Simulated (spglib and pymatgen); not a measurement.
# La(AlSi)$_{2}$ structure problem

An unreduced description of a crystal follows.

```
La(AlSi)2
1.0
    4.22087     0.00000     0.00000
   -2.11044     3.65538     7.05031
    4.22087     0.00000     7.05031
Al La Si
2 1 2
Direct
  0.35813   0.97395   0.44671
  0.62825   0.64061   0.50992
  0.99319   0.30728   0.47831
  0.26817   0.64061   0.87000
  0.71821   0.97395   0.08663
```

Question: Find the space group, the conventional cell and the occupied Wyckoff positions.

Answer: Trigonal, point group -3m, Pearson symbol hP5; the primitive cell holds 5 atoms. Sites, in one of the equivalent choices of origin:

Space group P-3m1 (No. 164); a = b = 4.221 Å, c = 7.050 Å, α = β = 90.00°, γ = 120.00°

```
atom  site  symmetry       x       y       z
----  ----  --------  ------  ------  ------
La      1a      -3m.  0.0000  0.0000  0.0000
Al      2d       3m.  0.6667  0.3333  0.3649
Si      2d       3m.  0.3333  0.6667  0.2750
```

Structure: Materials Project mp-1206998, relaxed with DFT. (spglib and pymatgen; tolerance 0.01 Å.)
